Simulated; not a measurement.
Pt:
```
Pt
1.0
    4.03899     0.00000     0.00000
   -2.01950     3.49787     0.00000
    0.00000     0.00000    28.00000
Pt
2
Cartesian
  0.00000   2.33191  13.65524
  2.01950   1.16596  14.34476
```
The run is spin-polarised; directions of the spins, atom by atom: ↑ ↑.
The layer is periodic in x and y and isolated along z.

Relaxed with r²SCAN+D4.

**Question.** All from DFT-r²SCAN+D4 with PAW potentials, unless another level is named. Give the electronic character.

**Answer.** metallic.

**Question.** What about the work function?

**Answer.** 5.27 eV.

Space group P-3m1 (buckled honeycomb). The layer was typed in or built on a layer type; whether it exists free-standing was not checked. The cell was relaxed with r²SCAN+D4 under the symmetry of its start; whether a distortion lowers the energy is not shown. Magnetic state: ferromagnetic, the lowest of the orders run, not a proven ground state; two antiferromagnetic starts lost all or most of their moments and ended higher in energy. Other orbital occupations within this spin state were not tried. The pairwise dispersion correction was not fitted to metals. Spin–orbit coupling is left out wherever it is not named.

Potentials: the later of the program's two PAW sets.
